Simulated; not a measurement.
CsSnBr₃ (cubic perovskite)

```yaml
crystal:
  lattice:
    - [5.76446, 0.00000, 0.00000]
    - [0.00000, 5.76446, 0.00000]
    - [0.00000, 0.00000, 5.76446]
  atoms:
    - { symbol: Cs, position: [0.00000, 0.00000, 0.00000] }
    - { symbol: Sn, position: [0.50000, 0.50000, 0.50000] }
    - { symbol: Br, position: [0.00000, 0.50000, 0.50000] }
    - { symbol: Br, position: [0.50000, 0.50000, 0.00000] }
    - { symbol: Br, position: [0.50000, 0.00000, 0.50000] }
```

In each cell atom 5 (Br, nearest neighbour Sn at 2.882 Å; its periodic images, 5.8 Å or more away, move with it) moves by s·(0.000, 0.000, 1.000) (along Cartesian z), the rest being held.

Computed with PBEsol (plane waves to 420 eV, PAW, scalar-relativistic). k mesh 5×5×5 (Γ-centred), Fermi-Dirac smearing 0.05 eV. F∥ is the force on the atom along that direction. On this mesh the relaxed cell isn't quite at rest: it carries a pressure of -0.1 GPa (compression positive) at the zero of the scan. CsSnBr3 was placed on the cubic-perovskite prototype; in this space group it isn't among the measured cells at hand, so whether it has been observed is unchecked. CsSnBr3 was relaxed with its symmetry unable to fall. The PAW data are the program's earlier set.

```
s (Å)   F∥ (eV/Å)
------  ---------
-0.580      0.298
-0.464      0.215
-0.348      0.149
-0.232      0.094
-0.116      0.046
0.000       0.000
0.116      -0.046
0.232      -0.094
0.348      -0.149
0.464      -0.215
0.580      -0.298
```

Problem. What is the force constant k = d²E/ds² of this move at s = 0?

Solution. 0.39 eV/Å². The forces along the line at the two nearest points give (0.046 − (-0.046)) / (2·0.116) = 0.40 eV/Å²; the next pair corrects for the finite step.

(A displaced cell: forces are minus the slopes of the energy, force constants its curvatures, and phonons follow from these.)
